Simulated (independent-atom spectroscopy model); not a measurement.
Calculated for a thin film: kinematic factor at the mean atomic weight, Rutherford cross section in the laboratory frame with L'Ecuyer screening, area = atoms × cross section. Energy loss, isotope splitting and nuclear resonances are left out, resolution is ideal, and atoms about as light as the ion give no peak. Conditions: 2 MeV ⁴He ions, scattering angle 165°.

Problem. Which composition gives this spectrum?

| energy (keV) | relative intensity |
| --- | --- |
| 732 | 2.9 |
| 1688 | 12.3 |
| 1744 | 17.6 |
| 1855 | 100.0 |

In this model the signal per atom, relative to the largest, is 0.00835 for the peak at 732, 0.246 for the peak at 1688, 0.351 for the peak at 1744, 1.00 for the peak at 1855.

A. Nb₂In₂Bi₄O₉
B. Nb₂In₃Bi₂O₅
C. Nb₂In₂BiO₅
D. NbInBi₂O₇

Solution. D. Assignments: 732 O, 1688 Nb, 1744 In, 1855 Bi. Intensity over signal per atom gives O 2.9/0.00835 ≈ 350, Nb 12.3/0.246 ≈ 50, In 17.6/0.351 ≈ 50, Bi 100.0/1.00 ≈ 100, in the ratio 7 : 1 : 1 : 2.
